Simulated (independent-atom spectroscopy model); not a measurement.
X-ray reflectivity of NiO / SrTiO₃

Calculated: specular X-ray reflectivity by Parratt recursion with Névot-Croce roughness and Henke factors; no beam divergence or background; θ is the grazing angle of incidence, not 2θ. Photon energy 10000 eV; layers from the top.

| layer | density (g/cm³) | thickness (nm) | roughness of its top (nm) |
| --- | --- | --- | --- |
| NiO | 6.42 | 4.79 | 0.92 |
| SrTiO₃ | 5.12 | substrate | 0.99 |

```tsv
θ (°)	log₁₀ R
0.1	-0.03
0.15	-0.05
0.2	-0.07
0.25	-0.20
0.3	-0.83
0.35	-1.17
0.4	-1.47
0.45	-1.75
0.5	-2.03
0.55	-2.33
0.6	-2.63
0.65	-2.95
0.7	-3.27
0.75	-3.57
0.8	-3.82
0.85	-4.01
0.9	-4.15
0.95	-4.27
1	-4.40
1.05	-4.54
1.1	-4.71
1.15	-4.90
1.2	-5.12
1.25	-5.36
1.3	-5.62
1.35	-5.90
1.4	-6.19
1.45	-6.47
1.5	-6.73
1.55	-6.97
1.6	-7.17
1.65	-7.36
1.7	-7.55
1.75	-7.76
1.8	-7.98
1.85	-8.22
1.9	-8.48
1.95	-8.75
```

The reflectivity stays below one half from 0.3° on. Away from its ends the grid shows no minima deeper than 0.02 in log₁₀ R, and log₁₀ R is -8.8 at 1.95°.
